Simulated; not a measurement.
AlInN2 (chalcopyrite, space group No. 122), PBEsol in a plane-wave PAW code, all energies at zero smearing, with the estimated change up to a 700 eV cutoff added, with one set of potentials and settings (totals compare only within such a set). Cell of 8 atoms (2 Al, 2 In, 4 N): -13619.465 eV.

| element | reference phase | E (eV/atom) |
|---|---|---|
| Al | Fm-3m, 1 atoms in the cell | -524.5507 |
| In | I4/mmm, 1 atoms in the cell | -5525.4106 |
| N | P2_13, 8 atoms in the cell | -378.4882 |

Formation energy per atom, worked out: (-13619.465 − 2×(-524.5507) − 2×(-5525.4106) − 4×(-378.4882))/8 = -0.699 eV/atom (-67 kJ per mol of atoms), at 0 K, without zero-point energy or fitted corrections.

Space group I-42d (chalcopyrite). The first step of the workflow began from a Materials Project structure, measured or hypothetical; the Crystallography Open Database copy checked does not list it. Its standing as an ambient phase is unchecked. The PBEsol relaxation kept the symmetry of its start; whether a distortion lowers the energy is not shown. The references are the lowest solids computed at this level, not always the standard phases (solids in place of the gases).

Potentials: the later of the program's two PAW sets.
